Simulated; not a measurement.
AlN (wurtzite, P6_3mc) at seven volumes, the unnamed program at the LDA level (PAW), shape and atoms relaxed at each. One row is withheld.

| V (Å³/atom) | P (GPa) | gap on the k-mesh (eV) |
|---|---|---|
| 9.292 | 23.64 | 5.06 |
| 9.598 | 14.61 | 4.94 |
| 9.904 | ? | ? |
| 10.211 | 0.00 | 4.42 |
| 10.517 | -5.88 | 4.16 |
| 10.823 | -10.94 | 3.93 |
| 11.130 | -15.32 | 3.69 |

Fit the shown pressures and predict the withheld one.

P = (3/2)B₀(x^(7/2) − x^(5/2))[1 + (3/4)(B′ − 4)(x − 1)] with x = (V₀/V)^(2/3). Least squares on the six rows gives V₀ = 10.211 Å³/atom, B₀ = 210 GPa, B′ = 3.81. At V = 9.904, x = 1.0206 and P = 6.79 GPa. The run itself gave 6.77 GPa.

Do the same for the gap.

A parabola in y = ln(V/V₀) gives E_g = 4.43 + (-7.9)y + (-9)y² eV; at y = -0.0305 that is 4.66 eV. The run gave 4.68 eV. The gap's rise slows abruptly between the two smallest volumes, which points to a change of band edge. The parabola smooths over this kink, so its quadratic term isn't the curvature of a single gap and shouldn't be used to extrapolate.

The LDA relaxation kept the symmetry of its start; phonons on a q-mesh show no instability.

Potentials: the later of the program's two PAW sets.
